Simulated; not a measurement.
Property card for MgO

MgO:
Space group Pm-3m (No. 221); a = 2.619 Å, b = 2.619 Å, c = 2.619 Å, α = 90.00°, β = 90.00°, γ = 90.00°

```tsv
atom	site	symmetry	x	y	z
Mg	1a	m-3m	0.0000	0.0000	0.0000
O	1b	m-3m	0.5000	0.5000	0.5000
```

Space group Pm-3m (No. 221), CsCl type; conventional cell a = b = c = 2.6193 Å, α = β = γ = 90.00°.

Method: HSE06 in a plane-wave PAW code. The cell and atoms are relaxed at this level. Other levels are named where they apply.

**Cell and energy**

| Item | Value |
|---|---|
| Volume per atom | 8.98 Å³ |
| Density | 3.72 g/cm³ |

**Electronic structure**

| Item | Value |
|---|---|
| Band gap | 4.24 eV (indirect) |
| Valence-band maximum | at M |
| Conduction-band minimum | at Γ |
| Smallest direct gap on the standard path | 5.34 eV |

**Mechanics**

| Item | Result |
|---|---|
| Bulk modulus (Birch–Murnaghan fit) | 159 GPa |
| Pressure derivative B′ | 4.1 |

**Charges**

| Item | Result |
|---|---|
| Bader charges | Mg +1.73, O -1.73 e |

This is a known high-pressure phase of the composition, computed here at zero pressure and temperature. The cell was relaxed with HSE06 under the symmetry of its start; its stability against distortions is not shown here. The hybrid was solved on a coarse mesh, the path and, where they were found, the r²SCAN edge points; its band edges are the extreme levels among these.

Potentials: the later of the program's two PAW sets.
